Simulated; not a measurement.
## From formation energies to a reaction energy: Co2SiGe

Level of theory: DFT PBE, scalar-relativistic, plane waves, PAW. All cells share a 420 eV cutoff and Γ-centred k meshes spaced at most about 0.3 Å⁻¹ (about 0.25 or finer for metals, 2π included). No spin polarisation.

Energies over the elements count from the elements' standard structures at the same level, with no fitted energy shifts.

All energies are static (0 K, no zero-point motion).

A trial structure of Co2SiGe (reached from: random cell; relaxed: space group P-3m1 (No. 164), a = 3.522 Å, c = 5.012 Å) has a formation energy of 0.030 eV/atom. At its composition the lowest mixture among the elements and 15 reference phases computed alike (others may be missing) consists of these:

```
       phase             source  ΔE_f (eV/atom)
 CoGe (C2/m)  Materials Project          -0.205
CoSi (P2_13)  Materials Project          -0.606
```

Task: Write the balanced decomposition and find its energy per atom, per formula unit and per mole of formula units.

Result: Balancing Co, Si and Ge gives Co2SiGe → CoGe + CoSi. The left side holds 4 atoms, and the products take 2/4 (CoGe) and 2/4 (CoSi) of them. The mixture therefore lies at 2/4 × (-0.205) + 2/4 × (-0.606) = -0.406 eV/atom. The reaction energy is -0.406 − (0.030) = -0.436 eV/atom. Times 4 atoms that is -1.744 eV per Co2SiGe, and times 96.485 it is -168 kJ per mole of Co2SiGe. Decomposition is downhill, so the trial structure is unstable against this mixture.
